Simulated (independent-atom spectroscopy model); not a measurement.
Simulated ion backscattering from a thin film (Rutherford cross sections with L'Ecuyer screening, mean atomic weights, no energy loss or resonances); ideal resolution, and atoms about as light as the ion give no peak. Conditions: 2 MeV ⁴He ions, scattering angle 170°.

Q: Which composition gives this spectrum?

| energy (keV) | relative intensity |
| --- | --- |
| 1105 | 4.3 |
| 1799 | 100.0 |

In this model the signal per atom, relative to the largest, is 0.0426 for the peak at 1105, 1.00 for the peak at 1799.

A. SmAl₄
B. Sm₃Al
C. SmAl
D. SmAl₃

A: C. Assignments: 1105 Al, 1799 Sm. Intensity over signal per atom gives Al 4.3/0.0426 ≈ 100, Sm 100.0/1.00 ≈ 100, in the ratio 1 : 1.
